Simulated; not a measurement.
## AuCu3-type PaSi3

Computed with an electronic-structure code (plane waves, PAW, 420 eV cutoff): LDA, scalar-relativistic, collinear spin, Γ-centred 8×8×8 mesh, 0.05 eV Gaussian smearing; PAW files: the program's generated set soft_2.

```
Pa Si
1.0
     4.05741    0.00000    0.00000
     0.00000    4.05741    0.00000
     0.00000    0.00000    4.05741
Pa Si
1 3
Direct
  0.00000 0.00000 0.00000
  0.00000 0.50000 0.50000
  0.50000 0.50000 0.00000
  0.50000 0.00000 0.50000
```

The structure was built from a prototype; whether the compound forms in it isn't claimed.

Magnetic state: non-magnetic, site spin moments none.

Question: Which orbitals carry the states at the Fermi level, and how many states are there?

Answer: Within 0.1 eV of it: Pa 5f 54 %, Si 3p 33 %, Pa 6d 9 % (shares among the projected shells). The density of states at the Fermi level is about 2.4 states/eV per cell, averaged over 0.3 eV.

Density of states (tetrahedra, averaged over 0.4 eV; states/eV per cell of 4 atoms; energy in eV from the Fermi level):

```csv
E (eV),DOS
-7.65,2.0
-7.25,1.7
-6.85,1.4
-6.45,1.5
-6.05,1.2
-5.65,0.8
-5.25,0.4
-4.85,0.9
-4.45,1.3
-4.05,1.3
-3.65,2.5
-3.25,3.1
-2.85,1.3
-2.45,3.8
-2.05,1.8
-1.65,2.3
-1.25,2.0
-0.85,2.4
-0.45,2.7
-0.05,2.6
0.35,2.4
0.75,2.4
1.15,3.5
1.55,12.1
1.95,6.3
2.35,0.9
2.75,4.7
3.15,5.0
3.55,4.7
3.95,3.1
4.35,3.0
4.75,3.6
5.15,3.1
5.55,2.6
5.95,3.0
```

With 25 valence electrons in the calculation's cell and no magnetic order, the bands, two electrons each, can't all be full or empty: band theory demands a metal. (Only strong correlation, outside this picture, could make a Mott insulator of it.)

These numbers lack spin–orbit coupling. The starting moments died out; a magnetic state reached from other starts isn't excluded.

Cost: the run behind this (4 atoms in its input, 3 SCF iterations) took 14 s of wall time on 4 threads (processor not recorded). The program was a development build.
